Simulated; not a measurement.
CdIn2O4:
```cif
data_Cd8In16O32
_chemical_formula_sum 'Cd8 In16 O32'
_space_group_name_H-M_alt 'Fd-3m :1'
_space_group_IT_number 227
_space_group_name_Hall 'F 4d 2 3 -1d'
_cell_length_a 9.31593
_cell_length_b 9.31593
_cell_length_c 9.31593
_cell_angle_alpha 90.000
_cell_angle_beta 90.000
_cell_angle_gamma 90.000
loop_
_atom_site_label
_atom_site_type_symbol
_atom_site_symmetry_multiplicity
_atom_site_Wyckoff_symbol
_atom_site_fract_x
_atom_site_fract_y
_atom_site_fract_z
_atom_site_occupancy
Cd1 Cd 8 a 0.00000 0.00000 0.00000 1
In1 In 16 d 0.62500 0.62500 0.62500 1
O1 O 32 e 0.38803 0.38803 0.38803 1
```
(The calculation used a cell of 14 atoms; values per cell refer to that cell.)

This is the PBE-relaxed structure.

Problem. All from PBE (plane waves, PAW), unless another level is named. Give the hole effective mass with spin–orbit coupling.

Solution. 1.3, 1.3, 7.2 mₑ (principal values).

Problem. What about the gap with spin–orbit coupling?

Solution. 0.91 eV.

Problem. Predict the formation energy from the elements (no fitted shifts).

Solution. -1.42 eV/atom.

Problem. And the electron effective mass?

Solution. 0.15 mₑ (isotropic).

Problem. Predict the band gap.

Solution. 0.92 eV (indirect).

The cell was relaxed with PBE under the symmetry of its start. The references are the lowest solids computed at this level, not always the standard phases (solids in place of the gases). Spin–orbit coupling is left out wherever it is not named.

Potentials: the later of the program's two PAW sets.
